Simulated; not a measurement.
LaS

```
La S
1.0
     4.07550    0.00000    0.00000
     0.00000    4.07550    0.00000
     0.00000    0.00000   10.60026
La S
2 2
Cartesian
  0.0000 2.0378 6.5890
  2.0378 0.0000 4.0112
  2.0378 0.0000 6.9385
  0.0000 2.0378 3.6617
```

Atoms are numbered in the order listed.

The conventional cell has a = 4.076 Å, b = 4.076 Å, c = 10.600 Å, α = 90.00°, β = 90.00°, γ = 90.00°. La (atom 1) has 5 S at 2.90 to 2.93 Å as nearest neighbours. S (atom 3) has 5 La at 2.90 to 2.93 Å as nearest neighbours.

The cell is the one relaxed in the Materials Project (mp-20215), not relaxed further here; entries there can be hypothetical.

No spin–orbit coupling, which matters for the heavy atoms here.

All numbers are computed: DFT, LDA, all-electron LAPW, scalar-relativistic; DFT, LDA, PAW with the program's default frozen-core files, scalar-relativistic.

For LAPW: a Γ-centred 9×9×4 k mesh, Fermi–Dirac smearing of 0.05 eV, basis error target 0.5 meV/atom, no spin polarisation. PAW takes a cutoff of 420 eV at this cell (files made with PBE, cores remade for this functional). The runs share mesh, smearing and spin set-up. Values come from LAPW unless marked.

```yaml
Stress_xx_yy_zz_compression_positive: -2.88, -2.88, -1.39 GPa
Löwdin_charges_with_0.11_e_of_the_cell_spilling_out_of_the_atomic_basis_so_their_sizes_and_signs_hang_on_that_basis: La1 0.33, S3 -0.27 e
Bader_charges_from_the_PAW_run: La1 +1.41, S3 -1.41 e
Band_gap: "none: bands cross the Fermi level, a metal"
Largest_force: 0.373 eV/Å on S3
Volume_per_atom: 44.02 Å³
```

(1) Give the computed value. Density of states at the Fermi level (0.2 eV bin).

(2) Pressure at this cell: what does the calculation give?

## Answers

(1) 1.85 states/eV per cell.

(2) -2.38 GPa.

Of two timed runs behind this (inputs of 4 atoms), the shorter needed 28 s of wall time and the longer 42 s, on one thread (processor not recorded). The program was a development build.
